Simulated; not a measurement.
Values for one crystal, relaxed and computed with plane-wave PAW PBE; other levels are named.

- Volume per atom: 8.43 Å³
- Band gap: 4.44 eV (indirect)
- Smallest direct gap on the standard path: 5.39 eV
- Pressure derivative B′: 4.0
- Electron effective mass: 0.33, 0.33, 0.58 mₑ (principal values)
- Hole effective mass, band 3 of 3 at the edge: 0.32 along [100], 0.25 along [110], 0.23 along [111] (mₑ)
- Hole effective mass, band 1 of 3 at the edge: 0.93 along [100], 6.5 along [110], 2.2 along [111] (mₑ)

### Question
Which compound is it?
A. GaN, wurtzite
B. LaN, Pnma (La on 4c, N on 4c)
C. AlN, rock salt
D. Al2O3, corundum

### Answer
C, AlN, rock salt

Space group Fm-3m (rock salt). This is a known high-pressure phase of the composition, computed here at zero pressure and temperature. Symmetry was held in the PBE relaxation; its stability against distortions is not shown here.

Potentials: the earlier of the program's two PAW sets.
